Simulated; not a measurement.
The computed numbers are results of PBE, scalar-relativistic (no spin polarisation) in a plane-wave PAW code at 420 eV, 8×8×8 k-mesh, Gaussian smearing of 0.05 eV. The datasets are the program's generated set soft_2.

A crystal of composition XTe2, relaxed at this level of theory, gives this pattern between 10° and 80°.

Cu Kα1 powder pattern (kinematic, no thermal factors).
2θ (°) (relative intensity): 20.38 (50), 33.58 (100), 39.59 (29), 48.22 (18), 52.86 (13), 60.03 (38), 64.09 (10), 70.57 (12), 74.33 (10)

Problem. Which lattice and cell does the pattern come from?

Solution. Cubic, space group Fm-3m (No. 225), a = 7.544 Å, b = 7.544 Å, c = 7.544 Å, α = 90.00°, β = 90.00°, γ = 90.00°. The line positions fix the lattice at most, not the space group, and lines under 1 % of the strongest aren't listed; this is the group of the computed cell.

A compound XTe2 has these computed properties.

| Item | Value |
| --- | --- |
| Band gap | 0.86 eV |
| Smallest direct gap | 0.86 eV |
| Bader charges | X 1.92; Te -0.96 e |
| f electrons (orthogonalised atomic orbitals) | X 0.70 |
| Formation energy from the elements (0 K, uncorrected) | -1.14 eV/atom |
| Bulk modulus (Birch–Murnaghan) | 56 GPa |
| Pressure derivative B0′ | 4.2 |
| Shear modulus (Hill) | 12.1 GPa |
| Young's modulus | 34 GPa |
| Poisson's ratio | 0.40 |
| Elastically stable | yes |

Sites: X on 4a, Te on 8c.

Problem. Which element is X?
A. Th
B. Ac
C. Ra
D. Pa

Solution. A. X is Th, so the compound is ThTe2.

This is a trial structure made by placing the elements on a prototype's sites, so it needn't be the stable form.

Semilocal functionals underestimate band gaps, commonly by a third or more. No spin–orbit coupling, a notable omission for heavy elements.

Wall times with 3 atoms in the input, where recorded: PBE single point (8 runs), 3.5 to 23 s each; PBE elastic-constant run, 67 s. They ran on 2 threads (processor not recorded). Launch command: `dft run input.yaml --threads 2 --pin off --max-ram 3072MiB --backend cpu --events-out ev --progress --plain --runs-dir out`. The times give a sense of scale, and aren't a controlled comparison. The program was a development build.
